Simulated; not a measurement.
SrGa2H2 in space group P-3m1 (No. 164; Ga on 2d, H on 2d, Sr on 1a) at seven volumes, PBE in a plane-wave PAW code, shape and atoms relaxed at each. One row is withheld.

| V (Å³/atom) | P (GPa) |
|---|---|
| 14.539 | 4.74 |
| 15.018 | 2.92 |
| 15.498 | ? |
| 15.977 | 0.00 |
| 16.456 | -1.16 |
| 16.936 | -2.16 |
| 17.415 | -3.01 |

Task: Fit the shown pressures and predict the withheld one.

Result: P = (3/2)B₀(x^(7/2) − x^(5/2))[1 + (3/4)(B′ − 4)(x − 1)] with x = (V₀/V)^(2/3). Least squares on the six rows gives V₀ = 15.977 Å³/atom, B₀ = 41.6 GPa, B′ = 4.03. At V = 15.498, x = 1.0205 and P = 1.35 GPa. The run itself gave 1.35 GPa.

The workflow started from an entry of the Crystallography Open Database (COD). Whether it is the stable phase at ambient conditions was not checked. Symmetry was held in the PBE relaxation; whether a distortion lowers the energy is not shown.

Potentials: the later of the program's two PAW sets.
